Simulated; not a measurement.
The relaxed structure here is a generated cell of TiB2: the first start was made by placing the elements on the sites of a structure type, and the end was not matched to a known phase here, so it may be hypothetical. Known forms of TiB2 include space group No. 191.

One stationary structure of TiB2. The numbers are results of PBEsol (plane waves to 420 eV, PAW, scalar-relativistic), not measurements.

```
CELL_PARAMETERS angstrom
     -1.58219     1.58219     2.98138
      1.58219    -1.58219     2.98138
      1.58219     1.58219    -2.98138
ATOMIC_POSITIONS crystal
  Ti 0.00000 0.00000 0.00000
  B  0.36798 0.36798 0.00000
  B  0.63202 0.63202 0.00000
```

Q: Determine the symmetry and give the standard cell with its independent sites.

A: Space group I4/mmm (No. 139); a = b = 3.1644 Å, c = 5.9628 Å, α = β = γ = 90.00°

```json
[
 {"atom": "Ti", "site": "2a", "symmetry": "4/mmm", "x": "0.0000", "y": "0.0000", "z": "0.0000"},
 {"atom": "B", "site": "4e", "symmetry": "4mm", "x": "0.0000", "y": "0.0000", "z": "0.3680"}
]
```

Q: Give the shortest distances between elements (the closest pairs, up to four, under 3.6 Å).

A: B–B 1.57 Å; B–Ti 2.19 Å; Ti–Ti 3.16 Å.

```json
{
 "volume_per_atom": "9.95 Å³",
 "band_gap": "zero (metallic)",
 "Density of states at the Fermi level": "about 0.42 states/eV/atom (0.05 eV Fermi–Dirac broadening, 21×21×21 k-mesh)"
}
```

No spin polarisation in the result.

The run could not lose the symmetry of its start, so the end can be a saddle point.
